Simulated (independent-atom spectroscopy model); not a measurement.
Model calculation of the angle-resolved photoelectron peak ratio of a uniform film on a substrate, with effective attenuation lengths from TPP-2M inelastic mean free paths (nominal band gaps) corrected for elastic scattering by the single-scattering albedo, Dirac-Hartree-Slater cross sections, magic-angle geometry in the dipole approximation. Angles are from the surface normal. Film Bi₂Se₃ (6.78 g/cm³) on SiO₂ (2.2 g/cm³), photon energy 1486.7 eV, peaks Bi 4f7/2 (film) and O 1s (substrate).

Attenuation lengths: 2.24 nm for the film peak in the film, 1.71 nm for the substrate peak in the film and 2.59 nm in the substrate.

Q: The model is R = R∞·[1 − exp(−d/(L_f cos θ))]/exp(−d/(L_s cos θ)), with L_f and L_s the lengths of the film and substrate peaks in the film, and R∞ = 1.152 the ratio of the two bulk signals. How thick is the film?

| emission angle (°) | film/substrate ratio |
| --- | --- |
| 0 | 5.28 |
| 10 | 5.46 |
| 20 | 6.09 |
| 30 | 7.43 |
| 40 | 10.2 |
| 45 | 12.8 |
| 50 | 17.0 |
| 55 | 24.6 |

A: d = 3.1 nm. At normal emission 1 − exp(−d/L_f) = 0.750 and exp(−d/L_s) = 0.164, which gives R ≈ 5.28.
